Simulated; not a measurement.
SiGe in space group R-3m (No. 166; Si on 6c, Ge on 6c) at seven volumes, PBE in a plane-wave PAW code, shape and atoms relaxed at each. One row is withheld.

```
V (Å³/atom)  P (GPa)  gap on the k-mesh (eV)
-----------  -------  ----------------------
19.988          8.64                    0.40
20.647             ?                       ?
21.306          2.41                    0.40
21.965          0.00                    0.38
22.624         -2.04                    0.34
23.283         -3.75                    0.30
23.942         -5.19                    0.25
```

Task: Fit the shown pressures and predict the withheld one.

Result: P = (3/2)B₀(x^(7/2) − x^(5/2))[1 + (3/4)(B′ − 4)(x − 1)] with x = (V₀/V)^(2/3). Least squares on the six rows gives V₀ = 21.965 Å³/atom, B₀ = 73.6 GPa, B′ = 4.64. At V = 20.647, x = 1.0421 and P = 5.26 GPa. The run itself gave 5.27 GPa.

Task: Do the same for the gap.

Result: A parabola in y = ln(V/V₀) gives E_g = 0.38 + (-0.9)y + (-7)y² eV; at y = -0.0619 that is 0.41 eV. The run gave 0.41 eV.

The start of the workflow was typed in or built on a structure type; neither database checked (COD, Materials Project) lists it. Whether it is the stable phase at ambient conditions was not checked. Symmetry was held in the PBE relaxation; its stability against distortions is not shown here. Spin–orbit coupling is left out wherever it is not named.

Potentials: the earlier of the program's two PAW sets.
